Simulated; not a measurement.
Li2O (anti-fluorite, Fm-3m), a = 4.6257 Å, b = 4.6257 Å, c = 4.6257 Å, α = 90.00°, β = 90.00°, γ = 90.00°; the cell used has 3 atoms.

This is the PBE-relaxed structure.

All from PBE in a plane-wave PAW code, unless another level is named. Predict the smallest direct gap on the standard path.

5.24 eV.

What about the HSE06 gap on the PBE cell?

6.57 eV.

And the hole effective mass, band 1 of 3 at the edge?

1.8 along [100], 14 along [110], 4.3 along [111] (mₑ).

Give the band gap.

4.98 eV (indirect).

Predict the electron effective mass.

0.44, 0.44, 0.85 mₑ (principal values).

Symmetry was held in the PBE relaxation. The volume moved by -18 % from the start of the relaxation. The volume fell by over 15 % from the filed cell, which may lack light atoms or belong to other conditions.

Potentials: the later of the program's two PAW sets.
